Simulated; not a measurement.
Unnamed-code input:

Unnamed-code input:
```yaml
crystal:
  lattice:
    - [-1.679852855, 1.679852855, 1.679852855]
    - [1.679852855, -1.679852855, 1.679852855]
    - [1.679852855, 1.679852855, -1.679852855]
  atoms:
    - { symbol: Li, position: [0.0, 0.0, 0.0] }
kpoints:
  mp_grid: { grid: [17, 17, 17] }
basis: { xc_grid: 2 }
hamiltonian:
  xc: lda
  pseudopotentials: { paw: { folder: ./paw }, kind: paw }
scf:
  occupations: { method: gaussian, width: 0.1 }
relax:
  f_tol: 0.002
  max_steps: 60
  cell: { stress_tol: 0.015 }
output: { eigenvalues: true }
```

Output (shortened):

```
Relaxation: its limit of steps is 60 (relax.max_steps)
Pseudopotentials: kind: paw
Pseudopotential: Li, paw, valence charge 3
Functional definition: SPW92
Crystal: 1 atoms, lattice volume = 18.962 Å³
Basis set: ecut = 420 eV, 369 PW (Γ), exchange–correlation on 40×40×40 points (8 copies of the dense FFT grid, shifted against one another)
Bands: 6, of which v1, the nominal top of the filled ones, is band 2 counted from 1 (1 counted from 0)
Symmetry: 48 space group operations
Space group: Im-3m (ITA 229), of the structure as read, at distance tolerance 2.7e-5 Å
k-points: 165 of 4913
Initial density: superposition of atomic densities (chi_scale 0.1, normalization cell)
Initial wavefunctions: pseudopotential atomic-orbital guess
Eigensolver: davidson
Functional: x = slater, c = lda
SCF iter   1: F=—  HF=-201.643971 eV  |F-HF|=—  |Δ(HF+E_count)|=         —  Δρ=5.93e-3  dr2=5.11e-3  ethr=3.10e-3  ⟨swp⟩=3.8  Hψ=7503  notcnv=0
all-band conjugate gradients solve this SCF's bands
preconditioner: auto → none
SCF iter   2: F=—  HF=-201.640289 eV  |F-HF|=—  |Δ(HF+E_count)|=   3.68e-3  Δρ=2.41e-3  dr2=9.68e-4  ethr=1.70e-4  ⟨swp⟩=2.3  Hψ=2654  notcnv=0  defer=28
SCF iter   3: F=—  HF=-201.639926 eV  |F-HF|=—  |Δ(HF+E_count)|=   3.64e-4  Δρ=1.60e-4  dr2=2.63e-6  ethr=3.23e-5  ⟨swp⟩=2.2  Hψ=1543  notcnv=0  defer=31
SCF iter   4: F=—  HF=-201.639935 eV  |F-HF|=—  |Δ(HF+E_count)|=   8.96e-6  Δρ=3.40e-6  dr2=8.28e-10  ethr=3.33e-9  ⟨swp⟩=5.3  Hψ=4994  notcnv=0
SCF iter   5: F=-201.639935 eV  HF=-201.639935 eV  |F-HF|=4.69e-11  |Δ(HF+E_count)|=   8.67e-9  Δρ=7.26e-7  dr2=4.68e-11  ethr=2.76e-11  ⟨swp⟩=1.0  Hψ=2603  notcnv=0
SCF 1 converged in 5 iterations: F = -201.639935 eV  dr2 = 4.68e-11
relax step   1: F+E_penalty+E_count = -201.63993470 eV  Δ(F+E_penalty+E_count) = +0.000e0 eV  max|allowed force component| = 0.000e0 eV/Å  Δτ_max = 0.0000 Å  P = +0.042 GPa  Ω = 18.962 Å³  (5 SCF iters, dr2 threshold 1.00e-7 eV, accepted)
density extrapolation: transplant  |δρ|_rms = 4.976e-3 e/Å³  SAD shift = 5.974e-4 e/Å³
Crystal: 1 atoms, lattice volume = 18.988 Å³
Initial density: handed on by an earlier stage of this run
Initial wavefunctions: those handed on with the density
iter 1 solved again at ethr=7.63e-10 eV; its pass at ethr=3.10e-3 eV (dr2=2.29e-8 eV) is discarded
SCF iter   1: F=—  HF=-201.639939 eV  |F-HF|=—  |Δ(HF+E_count)|=         —  Δρ=1.06e-5  dr2=2.27e-8  ethr=7.63e-10  ⟨swp⟩=2.2  Hψ=10049  notcnv=0
preconditioner: auto → none
SCF iter   2: F=—  HF=-201.639939 eV  |F-HF|=—  |Δ(HF+E_count)|=   4.85e-9  Δρ=5.15e-6  dr2=5.36e-9  ethr=7.58e-10  ⟨swp⟩=1.0  Hψ=990  notcnv=0
SCF iter   3: F=-201.639939 eV  HF=-201.639939 eV  |F-HF|=4.12e-12  |Δ(HF+E_count)|=  6.07e-10  Δρ=1.34e-7  dr2=9.86e-13  ethr=1.48e-10  ⟨swp⟩=3.0  Hψ=1985  notcnv=0
SCF 2 converged in 3 iterations: F = -201.639939 eV  dr2 = 9.86e-13
relax step   2: F+E_penalty+E_count = -201.63993928 eV  Δ(F+E_penalty+E_count) = -4.580e-6 eV  max|allowed force component| = 0.000e0 eV/Å  Δτ_max = 0.0000 Å  P = +0.021 GPa  Ω = 18.988 Å³  energy of the carried Pulay correction = -6.001e-7 eV  (3 SCF iters, dr2 threshold 4.45e-9 eV, accepted)
density extrapolation: transplant  |δρ|_rms = 4.969e-3 e/Å³  SAD shift = 6.111e-4 e/Å³
Crystal: 1 atoms, lattice volume = 19.014 Å³
iter 1 solved again at ethr=7.52e-10 eV; its pass at ethr=3.10e-3 eV (dr2=2.25e-8 eV) is discarded
SCF iter   1: F=—  HF=-201.639940 eV  |F-HF|=—  |Δ(HF+E_count)|=         —  Δρ=1.05e-5  dr2=2.24e-8  ethr=7.52e-10  ⟨swp⟩=2.2  Hψ=10052  notcnv=0
preconditioner: auto → none
SCF iter   2: F=—  HF=-201.639940 eV  |F-HF|=—  |Δ(HF+E_count)|=   3.23e-9  Δρ=5.12e-6  dr2=5.32e-9  ethr=7.47e-10  ⟨swp⟩=1.0  Hψ=990  notcnv=0
SCF iter   3: F=-201.639940 eV  HF=-201.639940 eV  |F-HF|=3.78e-12  |Δ(HF+E_count)|=  6.77e-11  Δρ=1.38e-7  dr2=1.05e-12  ethr=3.79e-11  ⟨swp⟩=1.5  Hψ=2724  notcnv=0
SCF 3 converged in 3 iterations: F = -201.639940 eV  dr2 = 1.05e-12
relax step   3: F+E_penalty+E_count = -201.63994045 eV  Δ(F+E_penalty+E_count) = -1.175e-6 eV  max|allowed force component| = 0.000e0 eV/Å  Δτ_max = 0.0000 Å  P = +0.000 GPa  Ω = 19.014 Å³  energy of the carried Pulay correction = -1.214e-6 eV  (3 SCF iters, dr2 threshold 1.14e-9 eV, accepted)
Crystal: 1 atoms, lattice volume = 19.014 Å³
Initial wavefunctions: pseudopotential atomic-orbital guess (no wavefunctions were taken with the density)
iter 1 solved again at ethr=2.27e-9 eV; its pass at ethr=3.10e-3 eV (dr2=6.81e-8 eV) is discarded
SCF iter   1: F=—  HF=-201.639942 eV  |F-HF|=—  |Δ(HF+E_count)|=         —  Δρ=3.09e-7  dr2=1.93e-12  ethr=2.27e-9  ⟨swp⟩=3.0  Hψ=10615  notcnv=0
preconditioner: auto → none
SCF iter   2: F=-201.639942 eV  HF=-201.639942 eV  |F-HF|=5.74e-12  |Δ(HF+E_count)|=  1.71e-10  Δρ=1.53e-7  dr2=4.85e-13  ethr=1.00e-12  ⟨swp⟩=2.4  Hψ=3229  notcnv=0
SCF 4 converged in 2 iterations: F = -201.639942 eV  dr2 = 4.85e-13
relax step   4: F+E_penalty+E_count = -201.63994154 eV  Δ(F+E_penalty+E_count) = -1.089e-6 eV  max|allowed force component| = 0.000e0 eV/Å  Δτ_max = 0.0000 Å  P = +0.000 GPa  Ω = 19.014 Å³  stress off target by 5.02e-5 GPa  SCF on the basis re-selected at this cell (its energy is not comparable with the rows above)  (2 SCF iters)
basis re-selected at this cell: Δ(F+E_penalty+E_count) = -1.089e-6 eV, ΔP =  0.000 GPa vs the last step
SCF converged after 2 iterations
Stability not checked (too_few_readings)
Free energy (F): -201.639942 eV
Harris-Foulkes:  -201.639942 eV  (|F-HF|=5.74e-12)
Internal energy: -201.637112 eV  (E = F + TS)
E sigma→0 (E₀):  -201.638527 eV
Entropy (-TS):   -0.002829 eV (-2.829 meV/atom)
Fermi energy:    1.120795 eV
--- Per-component energies (eV) ---
  E_band       = -89.065656
  E_kinetic    = 15.821658
  E_local      = -137.703602  (includes V_loc(G=0)·N_el)
  E_nonlocal   = -19.529326
  E_hartree    = 39.509401
  E_xc         = -8.197938
  E_vxc        = -10.674686  (∫ρ·V_xc dr)
  E_paw        = -21.413143  (= ΣΔE_a)
  E_vpaw       = -15.998766  (= ΣTr[D̂ρ^β])
  E_aug_tail   = 0.000264  (compensation charges beyond the density's cutoff)
  E_ewald      = -70.124426
  E_smearing   = -0.002829  (= −TS)
  E_closure    = 0.000000  (closes the sum)
  Σ components = -201.639942   (vs F -201.639942, Δ=0.00e0)
  [band-id]    e_kinetic+e_local+e_nonlocal+2·e_hartree+e_vxc+e_vpaw+e_augmentation_tail = -89.065655   (vs E_band -89.065656, Δ=4.64e-7)
--- Forces (eV/Å), atoms counted from 1 ---
  atom   1  Li     0.00000000     0.00000000     0.00000000
  max |Σ_I F_I| component: 0.0 eV/Å
--- Stress (GPa, compression-positive) ---
        0.000050       0.000000       0.000000
        0.000000       0.000050       0.000000
        0.000000       0.000000       0.000050
  P = ⅓ Tr σ = 0.0001 GPa (0.001 kbar)
  The stress holds the Pulay correction. Without it, at fixed plane waves, as pw.x and ABINIT print it: P = -0.0036 GPa
  The stress includes an estimate of the error left by incomplete SCF convergence (largest component 0.0000 GPa).
--- Band table (eV; the first three rows and the last of 165) ---
  k-point 0: bands = ["-44.4114", "-2.4913", "16.0956", "16.0956", "16.0956", "21.2517"]
  k-point 1: bands = ["-44.4104", "-2.4256", "15.6603", "15.7559", "15.9821", "20.1722"]
  k-point 2: bands = ["-44.4078", "-2.2282", "14.3583", "15.0025", "15.6572", "19.0769"]
  k-point 164: bands = ["-44.3654", "6.2474", "6.7961", "6.7961", "9.2754", "9.8024"]
  band table: 6 of 6 bands, residual norms ≤ 1.0e-3 eV
--- Relaxed structure (3 steps of the walk, 3 accepted, 1 SCFs on fresh bases) ---
  F+E_penalty+E_count = -201.63994154 eV   max|allowed force component| = 0.000e0 eV/Å   (the final SCF, on the basis selected at the relaxed cell)
to start a new deck from the relaxed geometry:
  cell:  # Å, volume = 19.0145 Å³
    - [-1.681414975746646, 1.681414975746646, 1.681414975746646]
    - [1.681414975746646, -1.681414975746646, 1.681414975746646]
    - [1.681414975746646, 1.681414975746646, -1.681414975746646]
  atoms:
    - { symbol: Li, position: [0.0, 0.0, 0.0] }
```

Cost: around 10 core-seconds (rough) on shared cores.

The cell was relaxed with LDA under the symmetry of its start.

Potentials: the earlier of the program's two PAW sets. The files were generated under PBE; for other functionals the program regenerates the frozen cores, and for LDA and PBEsol the local potential too.

The unnamed code is a plane-wave DFT program.
